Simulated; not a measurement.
KNbO3:
```cif
data_KNbO3
_chemical_formula_sum 'Nb1 O3 K1'
_space_group_name_H-M_alt 'P4mm'
_space_group_IT_number 99
_space_group_name_Hall 'P 4 -2'
_cell_length_a 3.99265
_cell_length_b 3.99265
_cell_length_c 4.22304
_cell_angle_alpha 90.000
_cell_angle_beta 90.000
_cell_angle_gamma 90.000
loop_
_atom_site_label
_atom_site_type_symbol
_atom_site_symmetry_multiplicity
_atom_site_Wyckoff_symbol
_atom_site_fract_x
_atom_site_fract_y
_atom_site_fract_z
_atom_site_occupancy
Nb1 Nb 1 b 0.50000 0.50000 0.49096 1
O1 O 1 b 0.50000 0.50000 0.05676 1
K1 K 1 a 0.00000 0.00000 0.00860 1
O2 O 2 c 0.00000 0.50000 0.54283 1
```

Relaxed with PBE.

### Question
Give the optical modes at the zone centre with their infrared and Raman activity from DFPT, plane-wave PAW PBE.

### Answer
Transverse frequencies, without the LO–TO term; a row sums one degenerate level.

```tsv
ω (cm⁻¹)	degeneracy	IR ((D/Å)²/amu)	Raman (Å⁴/amu)	activity	symmetry
119i	2	146.83	190	IR+Raman	E
168	1	1.52	1.7	IR+Raman	A1
173	2	4.30	0.29	IR+Raman	E
264	1	0.00	13	Raman	B1
274	2	3.10	56	IR+Raman	E
339	1	12.56	120	IR+Raman	A1
471	2	37.88	55	IR+Raman	E
644	1	28.55	1500	IR+Raman	A1
```

### Question
How high does the top mode go among those that the LO–TO term moves?

### Answer
760 cm⁻¹ for q along x, 760 cm⁻¹ for q along y, 817 cm⁻¹ for q along z.

This is a known high-temperature phase of the composition, computed here at zero pressure and temperature. Symmetry was held in the PBE relaxation. At this level the phase is dynamically unstable (imaginary phonons). No spin polarisation was allowed.

Potentials: the later of the program's two PAW sets.
